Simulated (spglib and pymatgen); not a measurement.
```yaml
crystal:
  lattice:
    - [3.57933, 0.00000, 0.00000]
    - [-1.78967, 3.09979, 0.00000]
    - [0.00000, 0.00000, 4.82144]
  atoms:
    - { symbol: Ca, position: [0.00000, 0.00000, 0.00000] }
    - { symbol: H, position: [0.66667, 0.33333, 0.56085] }
    - { symbol: H, position: [0.33333, 0.66667, 0.43915] }
    - { symbol: O, position: [0.66667, 0.33333, 0.76108] }
    - { symbol: O, position: [0.33333, 0.66667, 0.23892] }
```

Give the reciprocal lattice vectors (with 2π) and the volume of the Brillouin zone.

rows in 1/Å:
```
1.7554  1.0135  0.0000
0.0000  2.0270  0.0000
0.0000  0.0000  1.3032
```

Zone volume 4.637 Å⁻³.

How many irreducible k-points remain of a Γ-centred 11×11×7 mesh, with time reversal?

94 of 847.

Coordinates from mp-23879 of the Materials Project (computed, not measured). By spglib and pymatgen, symprec 0.01 Å.
